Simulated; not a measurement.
Calculated 43Ca NMR of the central transition for Ca4Al6MoO16

Cell: a computed structure from the Materials Project (it need not be an observed phase), atoms as given.

```cif
data_Ca4Al6MoO16
_symmetry_space_group_name_H-M 'I-4'
_symmetry_Int_Tables_number 82
_cell_length_a 9.3375
_cell_length_b 9.3375
_cell_length_c 9.5491
_cell_angle_alpha 90.000
_cell_angle_beta 90.000
_cell_angle_gamma 90.000
loop_
_atom_site_label
_atom_site_type_symbol
_atom_site_symmetry_multiplicity
_atom_site_Wyckoff_symbol
_atom_site_fract_x
_atom_site_fract_y
_atom_site_fract_z
Ca Ca 8 g 0.7106 0.2575 0.2683
Al5 Al 8 g 0.2520 0.0119 0.5054
Al6 Al 2 d 0.5000 0.0000 0.2500
Al8 Al 2 c 0.0000 0.5000 0.2500
Mo Mo 2 a 0.0000 0.0000 0.0000
O12 O 8 g 0.1555 0.5255 0.8490
O13 O 8 g 0.9335 0.3491 0.3444
O14 O 8 g 0.1620 0.8515 0.5464
O24 O 8 g 0.8444 0.9834 0.1083
```

One atom of each set is listed; the run and its k-mesh use a cell of 27 atoms with edges of 8.15, 8.15, 8.15 Å.

All values are calculated (DFT, r2SCAN, plane waves and PAW, scalar-relativistic, 500 eV cutoff, Γ-centred 3×3×3 k-points, Fermi–Dirac smearing 0.02 eV), not measured.

43Ca has I = 7/2 and Q = -40.80 mb (Pyykkö 2018); at 35.2 T its Larmor frequency is ν₀ = 101.0 MHz. Only the quadrupole interaction is simulated: positions count from each site's isotropic chemical shift, and J coupling is left out, as are shift anisotropy and dipolar coupling, which fast spinning averages.

Question: Simulate the second-order pattern (fast magic-angle spinning, Gaussian broadening 0.04 kHz) of site Ca (5 O at 2.31–2.65 Å).

Answer: The calculation gives C_Q = -3.56 MHz and η = 0.25, so ν_Q = 0.254 MHz and the centre of gravity lies at -3.24 ppm (-0.327 kHz).

| offset (kHz) | height |
| --- | --- |
| -0.8420 | 0 |
| -0.8064 | 5 |
| -0.7708 | 8 |
| -0.7353 | 9 |
| -0.6997 | 9 |
| -0.6641 | 9 |
| -0.6285 | 10 |
| -0.5930 | 13 |
| -0.5574 | 34 |
| -0.5218 | 53 |
| -0.4863 | 78 |
| -0.4507 | 90 |
| -0.4151 | 71 |
| -0.3795 | 63 |
| -0.3440 | 61 |
| -0.3084 | 62 |
| -0.2728 | 65 |
| -0.2373 | 72 |
| -0.2017 | 92 |
| -0.1661 | 100 |
| -0.1305 | 76 |
| -0.0950 | 60 |
| -0.0594 | 23 |
| -0.0238 | 1 |

The largest force is 1.1 eV/Å, so the atoms aren't at the calculated equilibrium and relaxing them would move these values.

Cost: the run behind this (27 atoms in its input) needed 1.8 min (wall time) on one thread of Arm Neoverse V1. Launch command: `dft run input.yaml --threads 1 --pin off --max-ram 2560MiB --backend cpu --events-out ev --progress --plain --runs-dir out`. The host was shared, and the program was a development build.
